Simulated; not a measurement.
**SiO2 (space group Fd-3m), energy over volume and axial ratio**

SiO₂ (space group Fd-3m)

```
CELL_PARAMETERS angstrom
      0.00000     3.70063     3.70063
      3.70063     0.00000     3.70063
      3.70063     3.70063     0.00000
ATOMIC_POSITIONS crystal
  Si 0.75000 0.75000 0.75000
  Si 0.50000 0.50000 0.50000
  O  0.62500 0.62500 0.12500
  O  0.62500 0.12500 0.62500
  O  0.62500 0.62500 0.62500
  O  0.12500 0.62500 0.62500
```

Grid over V/V₀ and (c/a)/(c/a)₀, subscript 0 meaning the relaxed cell; the conventional c axis lies along z; no internal relaxation.

Level of theory: r2SCAN (plane waves to 500 eV, PAW, scalar-relativistic). k mesh 8×8×8 (Γ-centred), Fermi-Dirac smearing 0.05 eV. E stands for the smeared free energy. Stress and pressure are positive under compression. SiO2 was relaxed with its symmetry unable to fall. This is a high-temperature form of SiO2. The zero of ΔE is the relaxed starting cell.

ΔE (kJ/mol of atoms), with V/V₀ across and (c/a)/(c/a)₀ down:

```tsv
(c/a)/(c/a)₀ \ V/V₀	0.920	0.947	0.973	1.000	1.027	1.053	1.080
0.960	6.10	2.76	0.90	0.34	0.92	2.50	4.95
0.973	5.98	2.61	0.73	0.15	0.71	2.27	4.71
0.987	5.90	2.52	0.63	0.04	0.59	2.14	4.57
1.000	5.88	2.49	0.60	0.00	0.55	2.09	4.52
1.013	5.90	2.52	0.63	0.04	0.59	2.14	4.57
1.027	5.98	2.61	0.73	0.15	0.71	2.27	4.71
1.040	6.11	2.76	0.90	0.34	0.92	2.49	4.95
```

P (GPa), with V/V₀ across and (c/a)/(c/a)₀ down:

```
(c/a)/(c/a)₀ \ V/V₀  0.920  0.947  0.973  1.000  1.027  1.053  1.080
-------------------  -----  -----  -----  -----  -----  -----  -----
0.960                 15.3    9.5    4.3   -0.1   -4.1   -7.5  -10.5
0.973                 15.4    9.5    4.4   -0.1   -4.0   -7.4  -10.5
0.987                 15.4    9.6    4.5    0.0   -4.0   -7.4  -10.4
1.000                 15.5    9.6    4.5    0.0   -3.9   -7.4  -10.4
1.013                 15.4    9.6    4.5    0.0   -4.0   -7.4  -10.4
1.027                 15.4    9.5    4.4   -0.1   -4.0   -7.4  -10.5
1.040                 15.3    9.5    4.4   -0.1   -4.0   -7.5  -10.5
```

Key numbers:

* **Shear modulus C′ = (C11 − C12)/2 (fit, atoms clamped)**: 31 GPa
* **Lowest place on the grid**: V/V₀ = 1.000, (c/a)/(c/a)₀ = 1.000 (0.0 meV/atom)
* **Highest place on the grid**: V/V₀ = 0.920, (c/a)/(c/a)₀ = 1.040 (63.3 meV/atom)

(A scan under strain: stresses follow from slopes of the energy per volume, elastic moduli from its curvatures.)
